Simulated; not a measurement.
Relaxed LiCa2CuN2 (space group P4_2/mnm):

```yaml
crystal:
  lattice:
    - [5.17069, 0.00000, 0.00000]
    - [0.00000, 5.17069, 0.00000]
    - [0.00000, 0.00000, 6.44417]
  atoms:
    - { symbol: Li, position: [0.50000, 0.50000, 0.50000] }
    - { symbol: Li, position: [0.00000, 0.00000, 0.00000] }
    - { symbol: Ca, position: [0.00000, 0.50000, 0.25000] }
    - { symbol: Ca, position: [0.00000, 0.50000, 0.75000] }
    - { symbol: Ca, position: [0.50000, 0.00000, 0.25000] }
    - { symbol: Ca, position: [0.50000, 0.00000, 0.75000] }
    - { symbol: Cu, position: [0.50000, 0.50000, 0.00000] }
    - { symbol: Cu, position: [0.00000, 0.00000, 0.50000] }
    - { symbol: N, position: [0.24807, 0.75193, 0.50000] }
    - { symbol: N, position: [0.75193, 0.24807, 0.50000] }
    - { symbol: N, position: [0.74807, 0.74807, 0.00000] }
    - { symbol: N, position: [0.25193, 0.25193, 0.00000] }
```

The atoms are displaced by Q × the pattern below (from a DFPT mode at Γ, largest move 1; Q in Å), at fixed cell.

```
atom       x       y       z
----  ------  ------  ------
Ca3    0.000   0.000  -1.000
Ca4    0.000   0.000   1.000
Ca5    0.000   0.000   1.000
Ca6    0.000   0.000  -1.000
N9    -0.624  -0.624   0.000
N10    0.624   0.624   0.000
N11   -0.624   0.624   0.000
N12    0.624  -0.624   0.000
```

Atoms not listed stay in place.

The numbers are results of LDA (plane waves to 420 eV, PAW, scalar-relativistic), not measurements. k mesh 5×5×4 (Γ-centred), Fermi-Dirac smearing 0.05 eV. E stands for the smeared free energy. LiCa2CuN2 is run without spin polarisation. LiCa2CuN2 was relaxed with its symmetry unable to fall. This structure of LiCa2CuN2 comes from the Materials Project and wasn't matched to a measured cell, so whether it has been observed is unchecked. The zero of ΔE is the undisplaced structure.

```tsv
Q (Å)	ΔE (meV/cell)
-0.180	905
-0.150	627
-0.120	401
-0.090	withheld
-0.060	100
-0.030	25
0.000	0
0.030	25
0.060	100
0.090	withheld
0.120	401
0.150	627
0.180	905
```

**Question.** Fit an even polynomial form (powers 2, 4) to the given rows and predict ΔE at Q = -0.090.

**Answer.** Least squares on the 11 given rows: ΔE = (27760)·Q² + (5342)·Q⁴, in meV/cell with Q in Å; root-mean-square residual 0.1 meV/cell. At -0.090 the fit gives 225 meV/cell; the calculation gives 225 meV/cell, the same to the digits shown. The quadratic term alone would give 225 meV/cell.

(A displaced cell: forces are minus the slopes of the energy, force constants its curvatures, and phonons follow from these.)
